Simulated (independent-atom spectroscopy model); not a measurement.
Calculated: angle-resolved photoelectron peak ratio of a uniform film on a substrate, with effective attenuation lengths from TPP-2M inelastic mean free paths (nominal band gaps) corrected for elastic scattering by the single-scattering albedo, Dirac-Hartree-Slater cross sections, magic-angle geometry in the dipole approximation. Angles are from the surface normal. Film C (1.94 g/cm³) on Si (2.33 g/cm³), photon energy 1486.7 eV, peaks C 1s (film) and Si 2s (substrate).

Attenuation lengths: 2.90 nm for the film peak in the film, 3.17 nm for the substrate peak in the film and 2.75 nm in the substrate.

Question: The model is R = R∞·[1 − exp(−d/(L_f cos θ))]/exp(−d/(L_s cos θ)), with L_f and L_s the lengths of the film and substrate peaks in the film, and R∞ = 2.129 the ratio of the two bulk signals. How thick is the film?

```
emission angle (°)  film/substrate ratio
                 0                  6.39
                10                  6.57
                20                  7.16
                30                  8.36
                40                  10.7
                45                  12.7
                50                  15.8
                55                  21.0
```

Answer: d = 4.3 nm. At normal emission 1 − exp(−d/L_f) = 0.773 and exp(−d/L_s) = 0.257, which gives R ≈ 6.39.
